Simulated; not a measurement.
A starting guess for AgW:

```xyz
2
Lattice="2.8255 0.0000 0.0000 0.0000 2.8255 0.0000 0.0000 0.0000 3.9160" Properties=species:S:1:pos:R:3 pbc="T T T"
Ag     0.0000     0.0000     0.0000
W      1.4128     1.4128     1.9580
```

### Question
What pressure does r²SCAN in a plane-wave PAW code find here?

### Answer
7.6 GPa.

### Question
Cell and atoms are relaxed under the start's symmetry. What changes?

### Answer
The volume grows by 3.6 % and the energy changes by -162 meV/atom; space group P4/mmm. Structure at the end of this first relaxation, on a coarse k-mesh:
```xyz
2
Lattice="2.6708 0.0000 0.0000 0.0000 2.6708 0.0000 0.0000 0.0000 4.5416" Properties=species:S:1:pos:R:3 pbc="T T T"
Ag     0.0000     0.0000     0.0000
W      1.3354     1.3354     2.2708
```

The start of the workflow was typed in or built on a structure type; neither database checked (COD, Materials Project) lists it. Its standing as an ambient phase is unchecked. The cell was relaxed with r²SCAN under the symmetry of its start; its stability against distortions is not shown here. No spin polarisation was allowed. Its formation energy is positive at this level, so the cell may be metastable or incomplete. Spin–orbit coupling is left out wherever it is not named.

Potentials: the earlier of the program's two PAW sets. The files were generated under PBE; for other functionals the program regenerates the frozen cores, and for LDA and PBEsol the local potential too.
